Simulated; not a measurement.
AlPd (CsCl type, Pm-3m) at seven volumes, the unnamed program at the r²SCAN level (PAW), scaled uniformly. One row is withheld.

```csv
V (Å³/atom),P (GPa)
12.933,19.92
13.359,?
13.785,5.55
14.212,0.00
14.638,-4.69
15.064,-8.65
15.491,-11.98
```

Fit the shown pressures and predict the withheld one.

P = (3/2)B₀(x^(7/2) − x^(5/2))[1 + (3/4)(B′ − 4)(x − 1)] with x = (V₀/V)^(2/3). Least squares on the six rows gives V₀ = 14.211 Å³/atom, B₀ = 170 GPa, B′ = 4.64. At V = 13.359, x = 1.0421 and P = 12.13 GPa. The run itself gave 12.12 GPa.

The start of the workflow was typed in or built on a structure type; the Crystallography Open Database copy checked does not list it. Whether it is the stable phase at ambient conditions was not checked. Symmetry was held in the r²SCAN relaxation; whether a distortion lowers the energy is not shown. No spin polarisation was allowed.

Potentials: the earlier of the program's two PAW sets.
